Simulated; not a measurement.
An unnamed-code run. Input:

Unnamed-code input:
```yaml
crystal:
  lattice:
    - [3.8389345693, 0.0, 0.0]
    - [-1.9194672846, 3.3246148604, 0.0]
    - [0.0, 0.0, 3.9190358522]
  atoms:
    - { symbol: Y, position: [0.0, 0.0, 0.0] }
    - { symbol: H, position: [0.3333333333, 0.6666666667, 0.0] }
    - { symbol: Se, position: [0.6666666667, 0.3333333333, 0.5] }
kpoints:
  mp_grid: { grid: [8, 8, 7] }
hamiltonian:
  xc: r2scan
  pseudopotentials: { kind: paw }
scf:
  occupations: { method: gaussian, width: 0.01 }
relax:
  f_tol: 0.01
  max_steps: 60
  cell: { stress_tol: 0.015 }
output: { eigenvalues: true }
```

Output (shortened):

```
Relaxation: its limit of steps is 60 (relax.max_steps)
Pseudopotentials: kind: paw
Pseudopotential: Y, paw, valence charge 11
Pseudopotential: H, paw, valence charge 1
Pseudopotential: Se, paw, valence charge 16
Functional definition: r2SCAN
Crystal: 3 atoms, lattice volume = 50.019 Å³
Basis set: ecut = 500 eV, 1233 PW (Γ), exchange–correlation on 120×120×120 points (64 copies of the dense FFT grid, shifted against one another)
Bands: 18, of which v1, the nominal top of the filled ones, is band 14 counted from 1 (13 counted from 0)
Symmetry: 12 space group operations
Space group: P-6m2 (ITA 187), of the structure as read, at distance tolerance 3.7e-5 Å
k-points: 40 of 448 (time reversal used)
PAW frozen core: Y, regenerated for the run's functional
PAW frozen core: Se, regenerated for the run's functional
Initial wavefunctions: pseudopotential atomic-orbital guess
Eigensolver: davidson
Functional: x = r2scan, c = r2scan; τ floored in thin density (d = 2e-4 eV/Å³)
SCF iter   1: F=—  HF=-9358.748334 eV  |F-HF|=—  |Δ(HF+E_count)|=         —  Δρ=6.55e-3  dr2=2.89e-2  dr2_τ=1.37e-2  ethr=1.77e-3  ⟨swp⟩=6.0  Hψ=3318  notcnv=0
all-band conjugate gradients solve this SCF's bands
preconditioner: auto → none
SCF iter   2: F=—  HF=-9358.799457 eV  |F-HF|=—  |Δ(HF+E_count)|=   5.11e-2  Δρ=3.08e-3  dr2=2.41e-3  dr2_τ=7.65e-4  ethr=1.03e-4  ⟨swp⟩=3.1  Hψ=1630  notcnv=0
SCF iter   3: F=—  HF=-9358.800296 eV  |F-HF|=—  |Δ(HF+E_count)|=   8.39e-4  Δρ=1.45e-3  dr2=5.13e-4  dr2_τ=2.83e-5  ethr=8.61e-6  ⟨swp⟩=2.1  Hψ=1092  notcnv=0
SCF iter   4: F=—  HF=-9358.800613 eV  |F-HF|=—  |Δ(HF+E_count)|=   3.17e-4  Δρ=1.95e-4  dr2=1.60e-5  dr2_τ=2.93e-6  ethr=1.83e-6  ⟨swp⟩=2.0  Hψ=1080  notcnv=0
SCF iter   5: F=—  HF=-9358.800613 eV  |F-HF|=—  |Δ(HF+E_count)|=   1.74e-7  Δρ=4.79e-5  dr2=4.10e-7  dr2_τ=4.93e-8  ethr=5.71e-8  ⟨swp⟩=3.0  Hψ=1268  notcnv=0
SCF iter   6: F=-9358.800614 eV  HF=-9358.800614 eV  |F-HF|=7.36e-9  |Δ(HF+E_count)|=   6.37e-7  Δρ=6.52e-6  dr2=1.01e-8  dr2_τ=8.71e-10  ethr=3.57e-10  ⟨swp⟩=5.7  Hψ=3117  notcnv=0
SCF 1 converged in 6 iterations: F = -9358.800614 eV  dr2 = 1.01e-8
relax step   1: F+E_penalty+E_count = -9358.80061375 eV  Δ(F+E_penalty+E_count) = +0.000e0 eV  max|allowed force component| = 1.658e-17 eV/Å  Δτ_max = 0.0000 Å  P = -0.003 GPa  Ω = 50.019 Å³  (6 SCF iters, dr2 threshold 1.00e-7 eV, accepted)
Crystal: 3 atoms, lattice volume = 50.019 Å³
Initial density: handed on by an earlier stage of this run
Initial wavefunctions: pseudopotential atomic-orbital guess (no wavefunctions were taken with the density)
iter 1 solved again at ethr=8.66e-8 eV; its pass at ethr=3.10e-3 eV (dr2=2.43e-5 eV) is discarded
SCF iter   1: F=—  HF=-9358.800614 eV  |F-HF|=—  |Δ(HF+E_count)|=         —  Δρ=6.93e-6  dr2=1.33e-8  dr2_τ=9.57e-10  ethr=8.66e-8  ⟨swp⟩=3.1  Hψ=5287  notcnv=0
preconditioner: auto → none
SCF iter   2: F=—  HF=-9358.800614 eV  |F-HF|=—  |Δ(HF+E_count)|=   6.94e-7  Δρ=3.11e-6  dr2=2.91e-9  dr2_τ=4.41e-10  ethr=4.76e-11  ⟨swp⟩=2.8  Hψ=1340  notcnv=0
SCF iter   3: F=—  HF=-9358.800614 eV  |F-HF|=—  |Δ(HF+E_count)|=   1.87e-9  Δρ=1.72e-6  dr2=5.65e-10  dr2_τ=7.63e-11  ethr=1.04e-11  ⟨swp⟩=2.3  Hψ=1001  notcnv=0
SCF iter   4: F=—  HF=-9358.800614 eV  |F-HF|=—  |Δ(HF+E_count)|=   1.11e-9  Δρ=2.24e-7  dr2=2.59e-11  dr2_τ=1.94e-12  ethr=2.02e-12  ⟨swp⟩=2.0  Hψ=1080  notcnv=0
SCF iter   5: F=-9358.800614 eV  HF=-9358.800614 eV  |F-HF|=3.64e-12  |Δ(HF+E_count)|=  1.09e-11  Δρ=5.16e-8  dr2=7.10e-13  dr2_τ=1.55e-13  ethr=1.00e-12  ⟨swp⟩=4.7  Hψ=3041  notcnv=0
SCF 2 converged in 5 iterations: F = -9358.800614 eV  dr2 = 7.10e-13
relax step   2: F+E_penalty+E_count = -9358.80061375 eV  Δ(F+E_penalty+E_count) = -3.318e-9 eV  max|allowed force component| = 1.060e-17 eV/Å  Δτ_max = 0.0000 Å  P = -0.003 GPa  Ω = 50.019 Å³  stress off target by 4.46e-3 GPa  SCF on the basis re-selected at this cell (its energy is not comparable with the rows above)  (5 SCF iters)
basis re-selected at this cell: Δ(F+E_penalty+E_count) = -3.318e-9 eV, ΔP = +0.000 GPa vs the last step
the relaxation is at rest under the 12 symmetry operations that the run kept from its start: a minimum is not shown …
SCF converged after 5 iterations
Stability not checked (too_few_readings)
Free energy (F): -9358.800614 eV
Harris-Foulkes:  -9358.800614 eV  (|F-HF|=3.64e-12)
Internal energy: -9358.800614 eV  (E = F + TS)
E sigma→0 (E₀):  -9358.800614 eV
Fermi energy:    11.134115 eV
--- Per-component energies (eV) ---
  E_band       = -463.196599
  E_kinetic    = 440.024259
  E_local      = -2895.836544  (includes V_loc(G=0)·N_el)
  E_nonlocal   = -545.596039
  E_hartree    = 1353.437995
  E_xc         = -278.524397
  E_vxc        = -344.065122  (∫ρ·V_xc dr)
  E_paw        = -4766.497503  (= ΣΔE_a)
  E_vpaw       = 157.864483  (= ΣTr[D̂ρ^β])
  E_aug_tail   = -0.000639  (compensation charges beyond the density's cutoff)
  E_vtau       = 17.536999  (kinetic-family band-sum trace: ∫τ·v_τ [+ j·A + Jᵃ·Aᵃ] dr)
  E_ewald      = -2663.889021
  E_core_change = -1.918724  (= ΣΔE_core)
  E_smearing   =  0.000000  (= −TS)
  E_closure    = 0.000000  (closes the sum)
  Σ components = -9358.800614   (vs F -9358.800614, Δ=0.00e0)
  [band-id]    e_kinetic+e_local+e_nonlocal+2·e_hartree+e_vxc+e_vpaw+e_augmentation_tail+e_vtau = -463.196615   (vs E_band -463.196599, Δ=-1.58e-5)
--- Forces (eV/Å), atoms counted from 1 ---
  atom   1  Y      0.00000000     0.00000000     0.00000000
  atom   2  H      0.00000000     0.00000000     0.00000000
  atom   3  Se     0.00000000     0.00000000     0.00000000
  max |Σ_I F_I| component: 2.66e-17 eV/Å
--- Stress (GPa, compression-positive) ---
       -0.002118       0.000000       0.000000
        0.000000      -0.002118       0.000000
        0.000000       0.000000      -0.004458
  P = ⅓ Tr σ = -0.0029 GPa (-0.029 kbar)
  The stress holds the Pulay correction. Without it, at fixed plane waves, as pw.x and ABINIT print it: P = -0.0369 GPa
  The stress includes an estimate of the error left by incomplete SCF convergence (largest component 0.0000 GPa).
--- Band table (eV; the first three rows and the last of 40) ---
  k-point 0: bands = ["-37.4136", "-37.4109", "-37.4109", "-37.3866", "-37.3866", "-33.3431", "-12.6640", "-12.5534", "-12.5534", "-3.3646", "6.6046", "8.5059", "8.7258", "8.7258", "12.1948", "14.4647", "14.4647", "14.6985"]
  k-point 1: bands = ["-37.4135", "-37.4110", "-37.4110", "-37.3866", "-37.3866", "-33.3416", "-12.7043", "-12.5505", "-12.5505", "-3.2233", "5.8762", "8.7945", "8.7945", "9.0236", "12.5413", "13.5317", "13.5317", "15.3436"]
  k-point 2: bands = ["-37.4132", "-37.4110", "-37.4110", "-37.3866", "-37.3866", "-33.3380", "-12.7930", "-12.5439", "-12.5439", "-2.8814", "4.7384", "8.9513", "8.9513", "9.6922", "12.7934", "12.7934", "13.5596", "15.0970"]
  k-point 39: bands = ["-37.4127", "-37.4116", "-37.4112", "-37.3863", "-37.3861", "-33.3107", "-12.7745", "-12.7558", "-12.6911", "-2.3580", "6.2341", "6.6222", "7.1629", "7.6557", "14.9644", "15.0920", "15.9574", "16.1795"]
  band table: 18 of 18 bands, residual norms ≤ 1.0e-3 eV
--- Relaxed structure (1 steps of the walk, 1 accepted, 1 SCFs on fresh bases) ---
  F+E_penalty+E_count = -9358.80061375 eV   max|allowed force component| = 1.060e-17 eV/Å   (the final SCF, on the basis selected at the relaxed cell)
to start a new deck from the relaxed geometry:
  cell:  # Å, volume = 50.0186 Å³
    - [3.83893456925377, -2.8867539680812248e-11, 0.0]
    - [-1.9194672846018852, 3.3246148604544703, 0.0]
    - [0.0, 0.0, 3.9190358522]
  atoms:
    - { symbol: Y, position: [0.0, 0.0, 0.0] }
    - { symbol: H, position: [0.3333333333333332, 0.6666666666666665, 0.0] }
    - { symbol: Se, position: [0.6666666666666665, 0.3333333333333332, 0.49999999999999994] }
```

Cost: very roughly 14 core-seconds on shared cores.

The workflow started from a Materials Project entry (that database holds measured and hypothetical structures alike); the Crystallography Open Database copy checked does not list it. Whether it is the stable phase at ambient conditions was not checked. Symmetry was held in the r²SCAN relaxation; whether a distortion lowers the energy is not shown. No spin polarisation was allowed. Scalar-relativistic: spin–orbit coupling is off unless named, which matters more the heavier the elements.

Potentials: the later of the program's two PAW sets.

The unnamed code is a plane-wave DFT program.
